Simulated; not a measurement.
The relaxed structure here is a generated cell of Zr: the first start was made by placing the elements on the sites of a structure type, and the end was not matched to a known phase here, so it may be hypothetical. Known forms of Zr include space group No. 194.

A relaxed cell of Zr (P6/mmm (No. 191)), relaxed on a k-mesh at least as fine as the one used below. These are PBE (plane waves to 420 eV, PAW, scalar-relativistic) values and carry that method's errors. Γ-centred k-mesh 12×12×6 on the run's cell (coarser than for final values), Fermi–Dirac smearing 0.05 eV.

```xyz
2
Lattice="3.0164 0.0000 0.0000 -1.5082 2.6122 0.0000 0.0000 0.0000 6.0577" Properties=species:S:1:pos:R:3 pbc="T T T"
Zr     0.0000     0.0000     0.0000
Zr     0.0000     0.0000     3.0289
```

The atoms are displaced along an unstable phonon of this cell by (Å):

```tsv
atom	ux	uy	uz
Zr1	0.000	0.150	0.000
Zr2	0.000	-0.150	0.000
```

What forces (eV/Å) and pressure result?


| atom | Fx | Fy | Fz |
|---|---|---|---|
| Zr1 | 0.00 | 0.27 | 0.00 |
| Zr2 | 0.00 | -0.27 | 0.00 |

Pressure -0.2 GPa.

The undisplaced cell is probably no minimum: from this displacement the run went on to P6₃/mmc (No. 194), 0.37 eV/atom below it.

No spin polarisation in the result.
